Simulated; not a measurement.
With the unnamed program at the PBEsol level (PAW), FeBiO3 in the orthorhombic phase (Ima2; Bi on 4b, Fe on 4a, O on 8c, O on 4b) relaxes to a = 7.560 Å, b = 5.678 Å, c = 5.704 Å. Against the elements it lies at -1.22 eV/atom, with no fitted shifts.

It is gapped at this level: 0.84 eV (direct). The magnetic state found is antiferromagnetic.

The start of the workflow was typed in or built on a structure type; neither database checked (COD, Materials Project) lists it. It is not the phase usual at ambient conditions (space group No. 161). The cell was relaxed with PBEsol under the symmetry of its start, as lowered by the spin order; its stability against distortions is not shown here. Magnetic state: antiferromagnetic, chosen from 5 collinear starts compared on coarse meshes (ties went to the first, and starts can fall back to one state), not a proven ground state. No Hubbard U is applied. The references are the lowest solids computed at this level, not always the standard phases (solids in place of the gases). Scalar-relativistic: spin–orbit coupling is off unless named, which matters more the heavier the elements.

Potentials: the earlier of the program's two PAW sets. The files were generated under PBE; for other functionals the program regenerates the frozen cores, and for LDA and PBEsol the local potential too.
